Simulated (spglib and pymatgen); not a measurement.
**ZrO2 structure problem**

Space group Pnma (No. 62); a = 7.666 Å, b = 3.448 Å, c = 5.426 Å, α = 90.00°, β = 90.00°, γ = 90.00°

```json
[
 {"atom": "Zr", "site": "4c", "symmetry": ".m.", "x": "0.3304", "y": "0.2500", "z": "0.3560"},
 {"atom": "O", "site": "4c", "symmetry": ".m.", "x": "0.1100", "y": "0.2500", "z": "0.1085"},
 {"atom": "O", "site": "4c", "symmetry": ".m.", "x": "0.1434", "y": "0.2500", "z": "0.6310"}
]
```

Q: Which lines does a powder of this crystal give with neutron radiation (λ = 1.5401 Å)?

A: Simulated powder pattern, neutron, λ = 1.5401 Å (kinematic, ideal powder, no thermal factors, coherent scattering alone; the 30 strongest lines at most, above 1 %, up to 2θ = 90°):

```json
[
 {"2θ (°)": "20.03", "I/Imax (%)": "15", "hkl": "(101)"},
 {"2θ (°)": "23.18", "I/Imax (%)": "9.1", "hkl": "(200)"},
 {"2θ (°)": "28.48", "I/Imax (%)": "21", "hkl": "(201)"},
 {"2θ (°)": "30.69", "I/Imax (%)": "16", "hkl": "(011)"},
 {"2θ (°)": "32.88", "I/Imax (%)": "19", "hkl": "(111)"},
 {"2θ (°)": "34.96", "I/Imax (%)": "14", "hkl": "(210)"},
 {"2θ (°)": "38.91", "I/Imax (%)": "3.8", "hkl": "(301)"},
 {"2θ (°)": "44.03", "I/Imax (%)": "87", "hkl": "(112)"},
 {"2θ (°)": "47.29", "I/Imax (%)": "3.8", "hkl": "(311)"},
 {"2θ (°)": "47.38", "I/Imax (%)": "28", "hkl": "(400)"},
 {"2θ (°)": "48.91", "I/Imax (%)": "17", "hkl": "(302)"},
 {"2θ (°)": "50.44", "I/Imax (%)": "18", "hkl": "(401)"},
 {"2θ (°)": "53.06", "I/Imax (%)": "43", "hkl": "(020)"},
 {"2θ (°)": "54.74", "I/Imax (%)": "8.4", "hkl": "(410)"},
 {"2θ (°)": "56.12", "I/Imax (%)": "100", "hkl": "(312)"},
 {"2θ (°)": "57.28", "I/Imax (%)": "4.4", "hkl": "(121)"},
 {"2θ (°)": "57.47", "I/Imax (%)": "4.4", "hkl": "(013)"},
 {"2θ (°)": "58.84", "I/Imax (%)": "24", "hkl": "(113)"},
 {"2θ (°)": "61.32", "I/Imax (%)": "11", "hkl": "(221)"},
 {"2θ (°)": "69.18", "I/Imax (%)": "37", "hkl": "(004)+(511)"},
 {"2θ (°)": "71.67", "I/Imax (%)": "6.1", "hkl": "(403)"},
 {"2θ (°)": "73.86", "I/Imax (%)": "29", "hkl": "(420)"},
 {"2θ (°)": "74.13", "I/Imax (%)": "4.5", "hkl": "(600)"},
 {"2θ (°)": "75.04", "I/Imax (%)": "18", "hkl": "(322)"},
 {"2θ (°)": "76.25", "I/Imax (%)": "20", "hkl": "(421)"},
 {"2θ (°)": "79.92", "I/Imax (%)": "8.1", "hkl": "(214)"},
 {"2θ (°)": "79.99", "I/Imax (%)": "15", "hkl": "(610)+(304)"},
 {"2θ (°)": "87.61", "I/Imax (%)": "4.3", "hkl": "(131)"},
 {"2θ (°)": "88.10", "I/Imax (%)": "20", "hkl": "(513)"},
 {"2θ (°)": "88.13", "I/Imax (%)": "21", "hkl": "(404)"}
]
```

The structure is the DFT-relaxed one (GGA, GGA+U or r2SCAN) of Materials Project entry mp-755089. Worked out with spglib and pymatgen to 0.01 Å.
